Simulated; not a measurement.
Ca4RuN4: ¹⁴N nuclear quadrupole resonance

Cell: a Materials Project structure (computed, not necessarily an observed phase), taken as it stands.

Space group P-1 (No. 2); a = 6.0524, b = 6.0730, c = 8.6364 Å, α = 87.60°, β = 70.23°, γ = 69.38°.

| site | Wyckoff | site symmetry | x | y | z |
| --- | --- | --- | --- | --- | --- |
| Ca1 | 2i | 1 | 0.7349 | 0.7832 | 0.8455 |
| Ca3 | 2i | 1 | 0.1914 | 0.7274 | 0.0188 |
| Ca5 | 2i | 1 | 0.0595 | 0.7339 | 0.4312 |
| Ca7 | 2i | 1 | 0.5719 | 0.2096 | 0.3793 |
| Ru | 2i | 1 | 0.6147 | 0.7009 | 0.2432 |
| N11 | 2i | 1 | 0.3016 | 0.9821 | 0.3832 |
| N13 | 2i | 1 | 0.7314 | 0.9448 | 0.1099 |
| N15 | 2i | 1 | 0.4192 | 0.5212 | 0.2024 |
| N17 | 2i | 1 | 0.1715 | 0.5037 | 0.6616 |

One atom of each set is listed.

The numbers come from a DFT calculation (PBE, plane waves and PAW, scalar-relativistic, collinear spin, 420 eV cutoff, Γ-centred 6×6×4 k-points, Fermi–Dirac smearing 0.05 eV). Start moments as typed (μB): 2 on each Ru, none on the rest.

¹⁴N: I = 1, Q = 20.44 mb (year-2017 value). Static lattice, zero field.

Task: At which frequencies do the ¹⁴N NQR lines lie?

Result: For I = 1 the lines are ν± = (3/4)|C_Q|(1 ± η/3) and ν₀ = |C_Q|η/2.

```tsv
site	atoms	V_zz (10²¹ V/m²)	C_Q (MHz)	η	line frequencies (MHz)
N11	2	4.53	2.24	0.65	0.725, 1.32, 2.04
N13	2	-3.74	-1.85	0.34	0.313, 1.23, 1.54
N15	2	-3.82	-1.89	0.89	0.842, 0.994, 1.84
N17	2	1.19	0.588	0.89	0.261, 0.310, 0.571
```

At N11 V_zz points along its shortest bond, to Ru (within 4°).

The largest force is 0.3 eV/Å, so the atoms aren't at the calculated equilibrium and relaxing them would move these values. With no gap above 0.1 eV, as in a metal, the gradients can converge slowly in k. Without spin–orbit coupling (the program notes it for Ru) the gradients can shift by some per cent, and by up to a factor of two, as the program warns. Semilocal functionals make gaps too small and can close them, so the real compound need not be a metal. The start moments die out, and the run ends without spin.

The run took 6.5 min of wall time (13 min of CPU time) and 2.5 GiB at its peak, on 2 threads of Arm Neoverse V2 (aarch64; 8 cores open to the job, memory cap 5.0 GiB, no GPU), a shared host with a load of 0.4 a core.
